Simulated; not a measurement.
C (P6_3/mmc), relaxed with PBE (plane waves, PAW): a = b = 2.524 Å, c = 37.174 Å, α = β = 90.00°, γ = 120.00°.

```
Quantity                         Value
-------------------------------  -----
gap (eV)                          4.22
B₀ by P(V) fit (GPa)               433
electron conductivity mass (mₑ)   0.51
```

### Question
The same phase is relaxed and computed with r²SCAN in the same code. What are the cell and these values now?

### Answer
a = 2.516 Å, b = 2.516 Å, c = 37.059 Å, α = 90.00°, β = 90.00°, γ = 120.00°.

- gap (eV) = 4.46
- B₀ by P(V) fit (GPa) = 450
- electron conductivity mass (mₑ) = 0.48

Not the usual ambient phase: C, P6_3/mmc (Pearson symbol hP36). All cells were relaxed under the symmetry of their starts (and spin orders); stability against distortions was not tested throughout.

Potentials: the later of the program's two PAW sets.

The program is a plane-wave DFT code.
